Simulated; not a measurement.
RbGdO2 in space group R-3m (No. 166; Gd on 3b, O on 6c, Rb on 3a), plane-wave PAW r²SCAN. The conduction-band minimum lies at F, with 3 equivalent valleys. Second derivatives d²E/dk² of the lowest band at one valley (eV·Å²), along Cartesian directions:

```tsv
direction	d²E/dk²
[100]	11.43
[010]	15.64
[001]	12.42
[110]	9.880
[101]	8.524
[011]	12.07
```

Q: Find the principal effective masses, the density-of-states mass and the conductivity mass.

A: Off-diagonal terms follow from H_xy = H[110] − (H_xx + H_yy)/2, and m*/mₑ = 7.620 eV·Å² over each eigenvalue: 0.43, 0.50, 1.1. One valley's DOS mass (m₁m₂m₃)^(1/3) = 0.63, conductivity mass 3/(Σ 1/mᵢ) = 0.58 mₑ.

Q: The run is ferromagnetic, and the lowest conduction band belongs to one spin channel. With that order held fixed, what effective density of states Nc follows at 300 K for parabolic valleys?

A: Nc = 2.509e19 × 3 × (0.63)^(3/2) / 2 (one spin channel) ≈ 1.9e19 cm⁻³.

The workflow started from an entry of the Crystallography Open Database (COD). Its standing as an ambient phase is unchecked. The r²SCAN relaxation kept the symmetry of its start; its stability against distortions is not shown here. Magnetic state: ferromagnetic, the only order run, not a proven ground state. The cell computed holds one magnetic atom, so no antiferromagnetic order was within reach. The Gd 4f shell is half filled (4f⁷, 7 μB per cell), so this spin state leaves no choice of 4f orbital occupation. No Hubbard U is applied. Scalar-relativistic: spin–orbit coupling is off unless named, which matters more the heavier the elements.

Potentials: the later of the program's two PAW sets.

Edges and masses are those of Kohn–Sham bands, whose gap is no quasiparticle gap.
